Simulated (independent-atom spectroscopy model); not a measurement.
X-ray reflectivity of HfO₂ / GaN

Simulated: specular X-ray reflectivity by Parratt recursion with Névot-Croce roughness and Henke factors; no beam divergence or background; θ is the grazing angle of incidence, not 2θ. Photon energy 6930.3 eV; layers from the top.

```
layer  density (g/cm³)  thickness (nm)  roughness of its top (nm)
 HfO₂             9.19               2                       0.41
  GaN             6.15       substrate                       0.67
```

(θ (°), log₁₀ R): (0.100, -0.01), (0.150, -0.02), (0.200, -0.03), (0.250, -0.04), (0.300, -0.06), (0.350, -0.08), (0.400, -0.36), (0.450, -0.88), (0.500, -1.17), (0.550, -1.39), (0.600, -1.56), (0.650, -1.71), (0.700, -1.84), (0.750, -1.97), (0.800, -2.08), (0.850, -2.18), (0.900, -2.28), (0.950, -2.38), (1.000, -2.47), (1.050, -2.56), (1.100, -2.65), (1.150, -2.74), (1.200, -2.83), (1.250, -2.91), (1.300, -3.00), (1.350, -3.08), (1.400, -3.17), (1.450, -3.25), (1.500, -3.34), (1.550, -3.42), (1.600, -3.50), (1.650, -3.59), (1.700, -3.67), (1.750, -3.76), (1.800, -3.84), (1.850, -3.92), (1.900, -4.00), (1.950, -4.09), (2.000, -4.17), (2.050, -4.24), (2.100, -4.32), (2.150, -4.40), (2.200, -4.47), (2.250, -4.55), (2.300, -4.62), (2.350, -4.69), (2.400, -4.75), (2.450, -4.82), (2.500, -4.88), (2.550, -4.94), (2.600, -5.01), (2.650, -5.07), (2.700, -5.12), (2.750, -5.18), (2.800, -5.24), (2.850, -5.30), (2.900, -5.35), (2.950, -5.41), (3.000, -5.47), (3.050, -5.53)

The reflectivity stays below one half from 0.4° on. Away from its ends the grid shows no minima deeper than 0.02 in log₁₀ R, and log₁₀ R is -5.5 at 3.05°.
